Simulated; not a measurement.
W₂C (space group P-31m)

```yaml
crystal:
  lattice:
    - [5.20056, 0.00000, 0.00000]
    - [-2.60028, 4.50381, 0.00000]
    - [0.00000, 0.00000, 4.73749]
  atoms:
    - { symbol: W, position: [0.66800, 0.66800, 0.24782] }
    - { symbol: W, position: [0.33200, 0.33200, 0.75218] }
    - { symbol: W, position: [0.33200, 0.00000, 0.24782] }
    - { symbol: W, position: [0.66800, 0.00000, 0.75218] }
    - { symbol: W, position: [0.00000, 0.33200, 0.24782] }
    - { symbol: W, position: [0.00000, 0.66800, 0.75218] }
    - { symbol: C, position: [0.00000, 0.00000, 0.00000] }
    - { symbol: C, position: [0.66667, 0.33333, 0.50000] }
    - { symbol: C, position: [0.33333, 0.66667, 0.50000] }
```

E(V) scan at fixed shape, V₀ the volume above. The atoms relax within the cell's symmetry.

These are PBEsol (plane waves to 420 eV, PAW, scalar-relativistic) values and carry that method's errors. k mesh 10×10×10 (Γ-centred), Fermi-Dirac smearing 0.05 eV. The energy includes the smearing's −TS. Compression counts positive. With the shape held, the modulus is that of even scaling; a crystal free to change shape is softer. Spin-orbit coupling is left out, though W is heavy. This structure of W2C comes from the Materials Project and wasn't matched to a measured cell, so whether it has been observed is unchecked. W2C is run without spin polarisation. W2C was relaxed with its symmetry unable to fall. The zero of ΔE is the relaxed starting cell. The last digit holds for this mesh only.

| V (Å³/atom) | ΔE (meV/atom) |
|---|---|
| 10.357 | withheld |
| 10.685 | 314.9 |
| 11.014 | 191.1 |
| 11.343 | 102.1 |
| 11.672 | 43.1 |
| 12.000 | 10.3 |
| 12.329 | 0.0 |
| 12.658 | 9.3 |
| 12.987 | 35.6 |
| 13.316 | 76.4 |
| 13.644 | 129.6 |
| 13.973 | 193.2 |
| 14.302 | 264.7 |

Question: Fit a third-order Birch-Murnaghan form (E₀, V₀, B₀, B₀′ free) to the given rows and predict ΔE at V = 10.357.

Answer: Least squares on the 12 given rows: ΔE = E₀ + (9V₀B₀/16)·y²·[2 + (B₀′ − 4)y], y = (V₀/V)^(2/3) − 1, with V₀ = 12.328 Å³/atom, B₀ = 353.7 GPa (160.2 GPa = 1 eV/Å³; the term in eV is multiplied by 1000), B₀′ = 4.56, E₀ = 0.40 meV/atom; root-mean-square residual 0.44 meV/atom. At 10.357 the fit gives 480.8 meV/atom; the calculation gives 478.7 meV/atom, so the extrapolation is off by 2.1 (+0.4 %). For the pressure the fit gives 91.9 GPa against the computed 90.6 GPa.

(Under strain, the slope of the energy per volume gives the stress and its curvature an elastic modulus.)
